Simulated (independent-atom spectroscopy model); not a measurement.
Simulated survey. Each area is atoms × Dirac-Hartree-Slater cross section × dipole angular factor (unpolarised light) × TPP-2M mean free path, with flat transmission and tabulated elemental binding energies, so there are no chemical shifts. The TPP-2M gap parameter is set to 0, which shortens the paths if the solid is an insulator. Listed are full shells bound by more than 14 eV, with kinetic energy above 150 eV and area above 1 % of the strongest (a doublet is listed only if both partners pass the cuts on binding and kinetic energy, and then whole if its stronger partner passes 1 %); Auger lines and the 2s levels of N, O and F are left out, and shallow levels are bands in real solids. Conditions: photon energy 1486.7 eV, 45° between source and analyser; density 5.694 g/cm³.

Question: Every element of the compound shows at least one peak. Which elements are present, and in what ratio?

| binding energy (eV) | relative intensity |
| --- | --- |
| 40.4 | 16.7 |
| 41.9 | 11.6 |
| 77.5 | 11.9 |
| 79.8 | 8.2 |
| 103.3 | 22.1 |
| 161.3 | 8.8 |
| 169.4 | 5.9 |
| 172.4 | 4.3 |
| 232.3 | 3.4 |
| 532.0 | 44.9 |
| 573.0 | 100.0 |
| 583.4 | 68.6 |
| 726.6 | 58.3 |
| 740.5 | 39.8 |
| 820.8 | 44.1 |
| 870.8 | 20.1 |
| 1003.0 | 20.2 |
| 1006.0 | 11.2 |
| 1071.0 | 8.6 |
| 1211.0 | 4.2 |

In this model the signal per atom, relative to the largest, is 0.858 for the peak at 573.0, 1.00 for the peak at 726.6, 0.129 for the peak at 532.0.

Answer: CsTe₂O₆. Assignments: 40.4 Te 4d5/2, 41.9 Te 4d3/2, 77.5 Cs 4d5/2, 79.8 Cs 4d3/2, 103.3 Te 4p, 161.3 Cs 4p3/2, 169.4 Te 4s, 172.4 Cs 4p1/2, 232.3 Cs 4s, 532.0 O 1s, 573.0 Te 3d5/2, 583.4 Te 3d3/2, 726.6 Cs 3d5/2, 740.5 Cs 3d3/2, 820.8 Te 3p3/2, 870.8 Te 3p1/2, 1003.0 Cs 3p3/2, 1006.0 Te 3s, 1071.0 Cs 3p1/2, 1211.0 Cs 3s. Intensity over signal per atom gives Te 100.0/0.858 ≈ 120, Cs 58.3/1.00 ≈ 58, O 44.9/0.129 ≈ 350, in the ratio 2 : 1 : 6.
